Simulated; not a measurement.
BAsO₄:
```cif
data_As2B2O8
_chemical_formula_sum 'B2 As2 O8'
_space_group_name_H-M_alt 'I-4'
_space_group_IT_number 82
_space_group_name_Hall 'I -4'
_cell_length_a 4.57584
_cell_length_b 4.57584
_cell_length_c 6.86501
_cell_angle_alpha 90.000
_cell_angle_beta 90.000
_cell_angle_gamma 90.000
loop_
_atom_site_label
_atom_site_type_symbol
_atom_site_symmetry_multiplicity
_atom_site_Wyckoff_symbol
_atom_site_fract_x
_atom_site_fract_y
_atom_site_fract_z
_atom_site_occupancy
B1 B 2 d 0.50000 0.00000 0.25000 1
As1 As 2 a 0.00000 0.00000 0.00000 1
O1 O 8 g 0.34595 0.22379 0.36700 1
```
(The calculation used a cell of 6 atoms; values per cell refer to that cell.)

Relaxed with PBE.

Question: Which orbitals make up the states near the band edges in plane-wave PAW PBE?

Answer: Top 1 eV of the valence band: O 2p 97 %. Bottom 1 eV of the conduction band: O 2p 41 %, As 4s 38 %, O 2s 11 %, B 2p 5 %. Projections are on Löwdin-orthogonalised atomic valence shells; empty p or d shells of many metals are not among them.

Question: Tabulate the density of states.

Answer: States/eV per cell of 6 atoms, in 0.25 eV bins, energy from the valence-band maximum.

| E (eV) | total | O 2p | As 4p | O 2s |
|---|---|---|---|---|
| -7.86 | 0.00 | 0.00 | 0.00 | 0.00 |
| -7.61 | 0.13 | 0.09 | 0.02 | 0.00 |
| -7.36 | 1.09 | 0.74 | 0.15 | 0.04 |
| -7.11 | 1.53 | 1.03 | 0.20 | 0.06 |
| -6.86 | 2.29 | 1.54 | 0.29 | 0.10 |
| -6.61 | 2.11 | 1.39 | 0.28 | 0.08 |
| -6.36 | 0.98 | 0.64 | 0.15 | 0.02 |
| -6.11 | 1.16 | 0.76 | 0.18 | 0.02 |
| -5.86 | 2.49 | 1.67 | 0.37 | 0.04 |
| -5.61 | 3.46 | 2.35 | 0.50 | 0.06 |
| -5.36 | 4.94 | 3.39 | 0.71 | 0.07 |
| -5.11 | 3.82 | 2.64 | 0.55 | 0.05 |
| -4.86 | 0.00 | 0.00 | 0.00 | 0.00 |
| -4.61 | 0.00 | 0.00 | 0.00 | 0.00 |
| -4.36 | 0.00 | 0.00 | 0.00 | 0.00 |
| -4.11 | 0.00 | 0.00 | 0.00 | 0.00 |
| -3.86 | 0.00 | 0.00 | 0.00 | 0.00 |
| -3.61 | 0.00 | 0.00 | 0.00 | 0.00 |
| -3.36 | 0.59 | 0.45 | 0.04 | 0.05 |
| -3.11 | 5.48 | 4.29 | 0.30 | 0.43 |
| -2.86 | 2.12 | 1.69 | 0.09 | 0.17 |
| -2.61 | 4.86 | 3.92 | 0.31 | 0.34 |
| -2.36 | 2.09 | 1.65 | 0.12 | 0.19 |
| -2.11 | 2.40 | 2.00 | 0.09 | 0.18 |
| -1.86 | 4.40 | 3.88 | 0.15 | 0.19 |
| -1.61 | 6.38 | 5.72 | 0.19 | 0.25 |
| -1.36 | 4.42 | 3.96 | 0.11 | 0.18 |
| -1.11 | 3.58 | 3.30 | 0.07 | 0.11 |
| -0.86 | 4.61 | 4.38 | 0.05 | 0.07 |
| -0.61 | 6.40 | 6.18 | 0.05 | 0.06 |
| -0.36 | 8.08 | 7.83 | 0.06 | 0.07 |
| -0.11 | 8.61 | 8.38 | 0.04 | 0.07 |
| 0.14 | 0.00 | 0.00 | 0.00 | 0.00 |
| 0.39 | 0.00 | 0.00 | 0.00 | 0.00 |
| 0.64 | 0.00 | 0.00 | 0.00 | 0.00 |
| 0.89 | 0.00 | 0.00 | 0.00 | 0.00 |
| 1.14 | 0.00 | 0.00 | 0.00 | 0.00 |
| 1.39 | 0.00 | 0.00 | 0.00 | 0.00 |
| 1.64 | 0.00 | 0.00 | 0.00 | 0.00 |
| 1.89 | 0.00 | 0.00 | 0.00 | 0.00 |
| 2.14 | 0.00 | 0.00 | 0.00 | 0.00 |
| 2.39 | 0.00 | 0.00 | 0.00 | 0.00 |
| 2.64 | 0.00 | 0.00 | 0.00 | 0.00 |
| 2.89 | 0.00 | 0.00 | 0.00 | 0.00 |
| 3.14 | 0.00 | 0.00 | 0.00 | 0.00 |
| 3.39 | 0.00 | 0.00 | 0.00 | 0.00 |
| 3.64 | 0.00 | 0.00 | 0.00 | 0.00 |
| 3.89 | 0.00 | 0.00 | 0.00 | 0.00 |
| 4.14 | 0.00 | 0.00 | 0.00 | 0.00 |
| 4.39 | 0.01 | 0.00 | 0.00 | 0.00 |
| 4.64 | 0.16 | 0.05 | 0.00 | 0.02 |
| 4.89 | 0.39 | 0.15 | 0.00 | 0.05 |
| 5.14 | 0.98 | 0.39 | 0.01 | 0.12 |
| 5.39 | 4.70 | 1.95 | 0.05 | 0.48 |
| 5.64 | 1.46 | 0.62 | 0.01 | 0.13 |
| 5.89 | 0.31 | 0.14 | 0.00 | 0.03 |
| 6.14 | 0.00 | 0.00 | 0.00 | 0.00 |
| 6.39 | 0.00 | 0.00 | 0.00 | 0.00 |
| 6.64 | 0.00 | 0.00 | 0.00 | 0.00 |
| 6.89 | 0.00 | 0.00 | 0.00 | 0.00 |
| 7.14 | 0.00 | 0.00 | 0.00 | 0.00 |
| 7.39 | 0.00 | 0.00 | 0.00 | 0.00 |
| 7.64 | 0.15 | 0.03 | 0.08 | 0.01 |
| 7.89 | 2.03 | 0.35 | 1.13 | 0.19 |
| 8.14 | 3.82 | 0.74 | 2.20 | 0.36 |
| 8.39 | 4.21 | 0.76 | 2.39 | 0.44 |
| 8.64 | 4.80 | 0.86 | 2.67 | 0.49 |
| 8.89 | 2.90 | 0.51 | 1.55 | 0.31 |
| 9.14 | 4.35 | 0.78 | 2.41 | 0.43 |

The workflow started from a Materials Project entry (that database holds measured and hypothetical structures alike); the Crystallography Open Database files this formula in space group No. 82, but the cells were not matched. Whether it is the stable phase at ambient conditions was not checked. The cell was relaxed with PBE under the symmetry of its start; whether a distortion lowers the energy is not shown. Spin–orbit coupling is left out wherever it is not named.

Potentials: the later of the program's two PAW sets.
